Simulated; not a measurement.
# FrBr (zincblende structure)

Computed with an electronic-structure code (plane waves, PAW, 600 eV cutoff): PBEsol, scalar-relativistic, no spin polarisation, Γ-centred 6×6×6 mesh, 0.05 eV Gaussian smearing. The datasets are the program's generated set soft_2.

```yaml
crystal:
  lattice:
    - [0.00000, 4.08500, 4.08500]
    - [4.08500, 0.00000, 4.08500]
    - [4.08500, 4.08500, 0.00000]
  atoms:
    - { symbol: Fr, position: [0.00000, 0.00000, 0.00000] }
    - { symbol: Br, position: [0.25000, 0.25000, 0.25000] }
```

The cell came from substitution into a structure type; whether the compound takes it is for experiment to say.

The cell above was scaled in volume, its shape and atoms being fixed by the lattice's symmetry. Energies are counted from the cell above.

The cell is relaxed to zero pressure at this level.

```tsv
V (Å³/atom)	ΔE (meV/atom)	P (GPa)	gap on the mesh (eV)
65.44	?	?	?
66.80	0.8	0.17	3.75
68.17	0.0	0.01	3.74
69.53	0.6	-0.14	3.72
70.89	2.3	-0.27	3.71
```

(1) Fill in the withheld row.

(2) What do the points give for the equilibrium volume, the bulk modulus and its pressure derivative (third-order Birch–Murnaghan)?

Answers:

(1) ΔE (meV/atom): 3.0, P (GPa): 0.36, gap on the mesh (eV): 3.76.

(2) V0 = 68.23 Å³/atom, B0 = 7.8 GPa, B0′ = 5.0.

B0·V0 = 7.8 GPa × 68.23 Å³ = 3.31 eV/atom sets the scale: near the minimum ΔE ≈ ½ B0 V0 x², with x = V/V0 − 1, and a pressure of 0.08 GPa squeezes the volume by about 1 %. At the ends of the curve: x = −4.1 % predicts 2.8 meV/atom and the run gives 3.0; x = +3.9 % predicts 2.5 meV/atom and the run gives 2.3. Compression costs more and expansion less than the parabola says, since the crystal stiffens as it shrinks; B0′ measures that.

Semilocal functionals underestimate band gaps, commonly by a third or more. These numbers lack spin–orbit coupling. The program warned that the potential is rough where the density is thin (voids or gaps), so long spacings are poorly fixed.

Time and hardware: 5 of the runs behind this (PBEsol single point; inputs of 2 atoms) needed 3.2 to 18 s of wall time each (median 3.3 s), on 4 threads (processor not recorded). Launch command: `dft run input.yaml --threads 4 --pin off --max-ram 4096MiB --backend cpu --events-out ev --progress --plain --runs-dir out`. The program was a development build.
